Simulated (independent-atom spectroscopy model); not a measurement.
**EuZn₁₃: photoelectron survey**

Material: EuZn₁₃, density 7.309 g/cm³ (from a DFT-relaxed cell). Simulated survey. Each area is atoms × Dirac-Hartree-Slater cross section × dipole angular factor (unpolarised light) × TPP-2M mean free path, with flat transmission and tabulated elemental binding energies, so there are no chemical shifts. The TPP-2M gap parameter is set to 0, which shortens the paths if the solid is an insulator. Listed are full shells bound by more than 14 eV, with kinetic energy above 150 eV and area above 1 % of the strongest (a doublet is listed only if both partners pass the cuts on binding and kinetic energy, and then whole if its stronger partner passes 1 %); Auger lines and the 2s levels of N, O and F are left out, and shallow levels are bands in real solids.

Conditions: photon energy 1486.7 eV, 45° between source and analyser.

| binding energy (eV) | assignment | relative intensity |
| --- | --- | --- |
| 88.6 | Zn 3p3/2 | 21.5 |
| 91.4 | Zn 3p1/2 | 11.2 |
| 127.7 | Eu 4d5/2 | 5.1 |
| 133.0 | Eu 4d3/2 | 3.5 |
| 139.8 | Zn 3s | 10.9 |
| 257.0 | Eu 4p3/2 | 2.9 |
| 284.0 | Eu 4p1/2 | 1.3 |
| 360.0 | Eu 4s | 1.0 |
| 1021.8 | Zn 2p3/2 | 100.0 |
| 1044.9 | Zn 2p1/2 | 50.1 |
| 1127.5 | Eu 3d5/2 | 16.1 |
| 1158.6 | Eu 3d3/2 | 10.7 |
| 1196.2 | Zn 2s | 21.2 |

Question: How do the shares of the listed intensity compare with the atomic fractions?

Answer: Zn: 84.1 % of the intensity, 92.9 % of the atoms; Eu: 15.9 % of the intensity, 7.1 % of the atoms. Subshell cross sections and mean free paths differ from peak to peak.
